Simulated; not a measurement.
## Relaxation of Be₂Ir

All numbers below come from DFT PBE, scalar-relativistic, plane waves, PAW. Run with 420 eV cutoff, 15×15×16 k-mesh, Gaussian smearing of 0.10 eV, no spin polarisation.

What was changed in HfBe2: Hf → Ir on all its sites, cell and atoms relaxed.

Spin–orbit coupling is left out, which can shift energies with elements as heavy as these.

Input:

```yaml
crystal:
  lattice:
    - [3.6143914817, 0.0, 0.0]
    - [-1.8071957409, 3.1301548423, 0.0]
    - [0.0, 0.0, 2.6712042542]
  atoms:
    - { symbol: Ir, position: [0.0, 0.0, 0.0] }
    - { symbol: Be, position: [0.3333333333, 0.6666666667, 0.5] }
    - { symbol: Be, position: [0.6666666667, 0.3333333333, 0.5] }
basis:
  ecutwfc: 420
kpoints:
  mp_grid: { grid: [15, 15, 16] }
hamiltonian:
  xc: pbe
scf:
  occupations: { method: gaussian, width: 0.1 }
output:
  forces: true
  stress: true
  eigenvalues: true
relax:
  adjacent_minimum: "off"
  f_tol: 0.01
  max_steps: 60
  cell: { stress_tol: 0.1 }
```

F is the free energy. Steps run on the plane waves of an earlier cell, but the last one, and at times one on the way, on a freshly chosen basis, so a repeated geometry can differ a little in energy.

Steps:

```csv
step,F − F(1) (eV),largest force component (eV/Å),V (Å³/atom),P (GPa)
1,0.0000,0.000,10.074,0.22
2,-0.0001,0.000,10.077,0.38
3,-0.0003,0.000,10.094,-0.07
4,-0.0003,0.000,10.094,-0.07
```

Relaxed structure:

```
CELL_PARAMETERS angstrom
3.62078 0.00000 0.00000
-1.81039 3.13569 0.00000
0.00000 0.00000 2.66710
ATOMIC_POSITIONS crystal
Ir 0.00000 0.00000 0.00000
Be 0.33333 0.66667 0.50000
Be 0.66667 0.33333 0.50000
```

Symmetry: P6/mmm, No. 191, hexagonal system. The conventional cell has a = 3.621 Å, b = 3.621 Å, c = 2.667 Å, α = 90.00°, β = 90.00°, γ = 120.00°. Around Ir (site symmetry 6/mmm) lie 12 Be at 2.48 Å and 2 Ir at 2.67 Å. Be (site symmetry -6m2) has 3 Be at 2.09 Å as nearest neighbours.

The run converged. The run took about 27 core-seconds.